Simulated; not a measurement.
**Question.** CaGaN in space group P4/nmm (No. 129; Ca on 2c, Ga on 2c, N on 2c) is relaxed with plane-wave PAW PBE. What lattice parameters of the conventional cell result?

**Answer.** a = 3.590 Å, c = 7.564 Å.

**Question.** Give the free coordinates with the occupied sites.

**Answer.** In one choice of origin and axes:

```csv
atom,site,symmetry,x,y,z
Ca,2c,4mm,0.0000,0.5000,0.3515
Ga,2c,4mm,0.5000,0.0000,0.0833
N,2c,4mm,0.5000,0.0000,0.3295
```

**Question.** Is it a metal or does it have a gap at this level?

**Answer.** No gap at this level.

The workflow started from a Materials Project entry (that database holds measured and hypothetical structures alike); the Crystallography Open Database files this formula in space group No. 129, but the cells were not matched. Whether it is the stable phase at ambient conditions was not checked. The PBE relaxation kept the symmetry of its start; of distortions, only those at the zone centre were tested. Spin–orbit coupling is left out wherever it is not named.

Potentials: the later of the program's two PAW sets.
